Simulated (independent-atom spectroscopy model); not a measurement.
Simulated: angle-resolved photoelectron peak ratio of a uniform film on a substrate, with effective attenuation lengths from TPP-2M inelastic mean free paths (nominal band gaps) corrected for elastic scattering by the single-scattering albedo, Dirac-Hartree-Slater cross sections, magic-angle geometry in the dipole approximation. Angles are from the surface normal. Film CeO₂ (6.93 g/cm³) on SrTiO₃ (5.12 g/cm³), photon energy 9251.7 eV, peaks Ce 2p3/2 (film) and Ti 1s (substrate).

Attenuation lengths: 4.24 nm for the film peak in the film, 5.03 nm for the substrate peak in the film and 5.83 nm in the substrate.

Problem. The model is R = R∞·[1 − exp(−d/(L_f cos θ))]/exp(−d/(L_s cos θ)), with L_f and L_s the lengths of the film and substrate peaks in the film, and R∞ = 2.404 the ratio of the two bulk signals. How thick is the film?

| emission angle (°) | film/substrate ratio |
| --- | --- |
| 0 | 3.25 |
| 10 | 3.32 |
| 20 | 3.55 |
| 30 | 3.99 |
| 40 | 4.81 |
| 45 | 5.45 |
| 50 | 6.37 |
| 55 | 7.76 |

Solution. d = 4.0 nm. At normal emission 1 − exp(−d/L_f) = 0.611 and exp(−d/L_s) = 0.452, which gives R ≈ 3.25.
